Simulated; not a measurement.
PbI2:
```
CELL_PARAMETERS angstrom
      2.33708     1.34932    15.71937
     -2.33708     1.34932    15.71937
      0.00000    -2.69863    15.71937
ATOMIC_POSITIONS crystal
  Pb 0.58317 0.58317 0.58317
  Pb 0.41683 0.41683 0.41683
  I  0.12293 0.12293 0.12293
  I  0.87707 0.87707 0.87707
  I  0.28926 0.28926 0.28926
  I  0.71074 0.71074 0.71074
```

Relaxed with PBE. Special points in fractions of this cell's reciprocal vectors: Γ (0.000, 0.000, 0.000); T (0.500, 0.500, 0.500); H2 (0.828, 0.172, 0.500); H0 (0.500, -0.172, 0.172); L (0.500, 0.000, 0.000); S0 (0.336, -0.336, 0.000); S2 (0.664, 0.000, 0.336); F (0.500, 0.000, 0.500).

**Question.** List the band energies nearest the valence-band maximum at these points for the unnamed program at the PBE level (PAW).

**Answer.** In eV from the valence-band maximum; about four levels below and three above (degenerate sets whole), none deeper than 8.9 eV; points with the same levels are listed once.

```
k                                 below                above
--  -----------------------------------  -------------------
Γ         -0.55 -0.55 -0.51 -0.51 -0.12  2.44 2.56 3.42 3.42
T   -0.53 -0.53 -0.53 -0.53 -0.27 -0.27  2.50 2.51 3.42 3.42
H2              -0.74 -0.69 -0.14 -0.05       3.83 3.91 4.04
L               -0.60 -0.60 -0.58 -0.40  3.26 3.28 4.09 4.09
S0              -0.73 -0.69 -0.14 -0.05       3.83 3.90 4.05
F               -0.65 -0.56 -0.51 -0.48       3.19 3.38 4.02
```

Space group R-3m. The workflow started from a Materials Project entry (that database holds measured and hypothetical structures alike); the Crystallography Open Database files this formula in space group No. 166, but the cells were not matched. It is not the phase usual at ambient conditions (space group No. 164). The cell was relaxed with PBE under the symmetry of its start; whether a distortion lowers the energy is not shown. A crystal of weakly bound layers computed without a dispersion correction: the cell and the soft elastic constants depend strongly on that. Scalar-relativistic: spin–orbit coupling is off unless named, which matters more the heavier the elements.

Potentials: the later of the program's two PAW sets.
